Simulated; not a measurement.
ScAg (CsCl type, Pm-3m) is relaxed with PBE (plane waves, PAW). What lattice parameters of the conventional cell result?

a = 3.437 Å.

The first step of the workflow began from a Materials Project structure, measured or hypothetical; the Crystallography Open Database files this formula in space group No. 221, but the cells were not matched. Whether it is the stable phase at ambient conditions was not checked. The PBE relaxation kept the symmetry of its start; its stability against distortions is not shown here. The run is not spin-polarised.

Potentials: the later of the program's two PAW sets.
